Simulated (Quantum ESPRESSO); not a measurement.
## Band energies of BN

```
BN
1.0
    2.50223     0.00000     0.00000
   -1.25112     2.16699     0.00000
    0.00000     0.00000     6.76565
B N
2 2
Direct
  0.00000   0.00000   0.00000
  0.33333   0.66667   0.50000
  0.33333   0.66667   0.00000
  0.66667   0.33333   0.50000
```

PBEsol (pw.x of Quantum ESPRESSO, ONCV potentials, scalar-relativistic); path ΓMKΓALHA,LM,KH; energies in eV from the valence-band maximum.

```
k (1/Å)  point  band 4  band 5  band 6  band 7  band 8  band 9  band 10  band 11
-------  -----  ------  ------  ------  ------  ------  ------  -------  -------
0.00         Γ   -4.29   -1.39   -1.39   -1.29   -1.29    4.91     9.86    11.59
0.78             -5.48   -4.36   -3.19   -3.09   -2.63    7.02     8.15     8.99
1.45         M   -8.88   -4.22   -4.12   -1.30   -0.73    4.32     5.39     9.63
1.55             -8.86   -4.32   -4.22   -1.27   -0.71    4.33     5.39     9.76
2.29         K   -7.98   -7.21   -7.14   -0.16   -0.02    4.45     4.78    12.53
3.02             -6.13   -4.50   -4.41   -3.54   -1.95    7.42     7.84     8.05
3.75             -4.16   -1.81   -1.72   -1.59   -1.50    5.10     9.81    11.48
3.96         Γ   -4.29   -1.39   -1.39   -1.29   -1.29    4.91     9.86    11.59
4.43         A   -5.35   -1.39   -1.39   -1.29   -1.29    7.18     7.21    11.60
4.53             -5.32   -1.49   -1.44   -1.40   -1.35    7.21     7.24    11.58
5.25             -5.87   -3.38   -3.31   -3.31   -3.22    7.64     7.64     9.97
5.87         L   -8.92   -4.21   -4.12   -1.02   -0.93    4.59     4.64     9.87
5.98             -8.90   -4.31   -4.23   -0.99   -0.90    4.60     4.65    10.00
6.71         H   -7.97   -7.22   -7.14   -0.09    0.00    4.53     4.60    11.32
7.36             -6.60   -4.89   -4.81   -2.42   -2.34    6.87     6.92    10.95
8.01             -4.92   -2.59   -2.50   -2.01   -1.92    7.57     7.60    11.46
8.39         A   -5.35   -1.39   -1.39   -1.29   -1.29    7.18     7.21    11.60
8.39         L   -8.92   -4.21   -4.12   -1.02   -0.93    4.59     4.64     9.87
8.57             -8.90   -4.21   -4.12   -1.16   -0.81    4.38     5.00     9.79
8.85         M   -8.88   -4.22   -4.12   -1.30   -0.73    4.32     5.39     9.63
8.85         K   -7.98   -7.21   -7.14   -0.16   -0.02    4.45     4.78    12.53
9.31         H   -7.97   -7.22   -7.14   -0.09    0.00    4.53     4.60    11.32
```

The PBEsol gap is indirect, 4.32 eV, from H to M; the smallest direct gap is 4.47 eV. Another valence extremum on the path lies within 0.02 eV, too close to call.

Geometry of the Materials Project entry, not relaxed at this level.

This is not the ordinary phase of the substance; no match was found in the copy of COD used, and its stability was not checked.

The distance between layers or molecules is the database entry's, not relaxed here. Functionals without dispersion can leave it too large, which widens gaps and weakens the response across layers: the numbers belong to this cell.
